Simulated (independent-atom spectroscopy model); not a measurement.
DyMgIn: ion backscattering

Material: DyMgIn, density 6.632 g/cm³ (from a DFT-relaxed cell). Calculated for a thin film: kinematic factor at the mean atomic weight, Rutherford cross section in the laboratory frame with L'Ecuyer screening, area = atoms × cross section. Energy loss, isotope splitting and nuclear resonances are left out, resolution is ideal, and atoms about as light as the ion give no peak.

Input settings:

```yaml
task: "rbs"
elements: ["Dy", "Mg", "In"]
counts: [1, 1, 1]
density: 6.632   # g/cm^3
ion: "He"
ion_energy: 2.3   # MeV
scattering_angle: 170   # deg
```

Conditions: 2.3 MeV ⁴He ions, scattering angle 170°.

```
energy (keV)  assignment  relative intensity  kinematic factor  cross section (b/sr)
        1189          Mg                 3.2            0.5170                 0.136
        2003          In                55.3            0.8707                  2.36
        2086          Dy               100.0            0.9068                  4.28
```
